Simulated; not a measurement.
Starting cell, SrO$_{2}$ (space group I4/mmm):

```
CELL_PARAMETERS angstrom
     -3.47551     3.47551     6.46176
      0.00000     0.00000     6.46176
      1.73775     1.73775    -3.23088
ATOMIC_POSITIONS crystal
  Sr 0.00000 0.00000 0.00000
  Sr 0.50000 0.00000 0.00000
  O  0.00000 0.38711 0.00000
  O  0.50000 0.38711 0.00000
  O  0.00000 0.61289 0.00000
  O  0.50000 0.61289 0.00000
```

A phonon eigenvector at X = (0.5, 0.5, 0.0) is frozen into this cell: atom i moves by Q times the vector below, so Q is the largest atomic displacement, in Å. The cell is held. (q is in reciprocal vectors of the primitive cell; the cell shown is doubled to hold the pattern.)

```
atom       x       y      z
----  ------  ------  -----
Sr1    0.707  -0.707  0.000
Sr2   -0.707   0.707  0.000
O3    -0.277   0.277  0.000
O4     0.277  -0.277  0.000
O5    -0.277   0.277  0.000
O6     0.277  -0.277  0.000
```

Computed with LDA (plane waves to 420 eV, PAW, scalar-relativistic). k mesh 13×13×13 (Γ-centred), Fermi-Dirac smearing 0.05 eV. The energy includes the smearing's −TS. SrO2 was relaxed with its symmetry unable to fall. The zero of ΔE is the undisplaced structure.

| Q (Å) | ΔE (meV/cell) |
|---|---|
| -0.1000 | withheld |
| -0.0833 | 69.2 |
| -0.0667 | 44.3 |
| -0.0500 | 24.9 |
| -0.0333 | 11.1 |
| -0.0167 | 2.8 |
| 0.0000 | 0.0 |
| 0.0167 | 2.8 |
| 0.0333 | 11.1 |
| 0.0500 | 24.9 |
| 0.0667 | 44.3 |
| 0.0833 | 69.2 |
| 0.1000 | withheld |

Problem. Fit an even polynomial form (powers 2, 4) to the given rows and predict ΔE at Q = -0.1000.

Solution. Least squares on the 11 given rows: ΔE = (9956)·Q² + (2208)·Q⁴, in meV/cell with Q in Å; root-mean-square residual 0.03 meV/cell. At -0.1000 the fit gives 99.8 meV/cell; the calculation gives 99.7 meV/cell, so the extrapolation is off by 0.1 (+0.1 %). The quadratic term alone would give 99.6 meV/cell.

(A displaced cell: forces are minus the slopes of the energy, force constants its curvatures, and phonons follow from these.)
